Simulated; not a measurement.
SrO (anti-NiAs type, with O on the Ni sites and Sr on the As sites, space group No. 194) at seven volumes, r²SCAN (plane waves, PAW), shape and atoms relaxed at each. One row is withheld.

```csv
V (Å³/atom),P (GPa),gap on the k-mesh (eV)
15.391,?,?
15.899,6.33,3.61
16.406,2.91,3.59
16.913,0.00,3.57
17.421,-2.49,3.50
17.928,-4.61,3.33
18.436,-6.43,3.16
```

Q: Fit the shown pressures and predict the withheld one.

A: Third-order Birch–Murnaghan: P = (3/2)B₀(x^(7/2) − x^(5/2))[1 + (3/4)(B′ − 4)(x − 1)] with x = (V₀/V)^(2/3). Least squares on the six rows gives V₀ = 16.913 Å³/atom, B₀ = 89.65 GPa, B′ = 4.29. At V = 15.391, x = 1.0649 and P = 10.35 GPa. The run itself gave 10.35 GPa.

Q: Do the same for the gap.

A: A parabola in y = ln(V/V₀) gives E_g = 3.57 + (-2.3)y + (-29)y² eV; at y = -0.0943 that is 3.53 eV. The run gave 3.63 eV, so one smooth curve does not hold; the edges may move to other bands or points.

Space group P6_3/mmc (anti-NiAs type). The first step of the workflow began from a Materials Project structure, measured or hypothetical; the Crystallography Open Database copy checked does not list it. It is not the phase usual at ambient conditions (space group No. 225). The r²SCAN relaxation kept the symmetry of its start; whether a distortion lowers the energy is not shown. Scalar-relativistic: spin–orbit coupling is off unless named, which matters more the heavier the elements.

Potentials: the later of the program's two PAW sets.
